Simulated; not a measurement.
MgSe:
```
MgSe
1.0
    0.00000     2.99755     2.99755
    2.99755     0.00000     2.99755
    2.99755     2.99755     0.00000
Se Mg
1 1
Direct
  0.75000   0.75000   0.75000
  0.00000   0.00000   0.00000
```

PBE (plane waves, PAW) gives a gap of 2.54 eV without spin–orbit coupling, maximum at Γ, minimum at Γ.

Task: What happens when spin–orbit coupling is switched on?

Result: The gap decreases by 0.12 eV, to 2.42 eV; maximum at Γ, minimum at Γ.

Task: How large is the spin–orbit splitting of the valence top at Γ?

Result: The fourfold level lies 0.38 eV above the split-off pair.

Task: Give the electron effective mass with spin–orbit coupling.

Result: 0.19 mₑ (isotropic).

Task: Give the hole effective mass with spin–orbit coupling, band 1 of 2 at the edge.

Result: 1.2 along [100], 2.3 along [110], 3.0 along [111] (mₑ).

Task: Give the hole effective mass with spin–orbit coupling, band 2 of 2 at the edge.

Result: 0.30 along [100], 0.27 along [110], 0.26 along [111] (mₑ).

Space group F-43m (zinc blende). The cell is a constructed one: a structure type filled with these elements; the Crystallography Open Database copy checked does not list it. COD files the formula under space group No. 225, so this cell is another polymorph or a model. Its standing as an ambient phase is unchecked. The cell was relaxed with PBE under the symmetry of its start; phonons on a q-mesh show no instability.

Potentials: the later of the program's two PAW sets.
